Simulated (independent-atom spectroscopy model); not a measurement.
## TbWC₂: ion backscattering

Material: TbWC₂, density 11.605 g/cm³ (from a DFT-relaxed cell). Calculated for a thin film: kinematic factor at the mean atomic weight, Rutherford cross section in the laboratory frame with L'Ecuyer screening, area = atoms × cross section. Energy loss, isotope splitting and nuclear resonances are left out, resolution is ideal, and atoms about as light as the ion give no peak.

Input settings:

```yaml
task: "rbs"
elements: ["Tb", "W", "C"]
counts: [1, 1, 2]
density: 11.605   # g/cm^3
ion: "H"
ion_energy: 0.1   # MeV
scattering_angle: 160   # deg
```

Conditions: 0.1 MeV ¹H ions, scattering angle 160°.

```csv
energy (keV),assignment,relative intensity,kinematic factor,cross section (b/sr)
72.2,C,1.5,0.7217,4.87
97.6,Tb,79.4,0.9757,507
97.9,W,100.0,0.9790,639
```

Question: How do the shares of the listed intensity compare with the atomic fractions?

Answer: W: 55.3 % of the intensity, 25.0 % of the atoms; Tb: 43.9 % of the intensity, 25.0 % of the atoms; C: 0.8 % of the intensity, 50.0 % of the atoms. The Rutherford cross section grows roughly as Z².
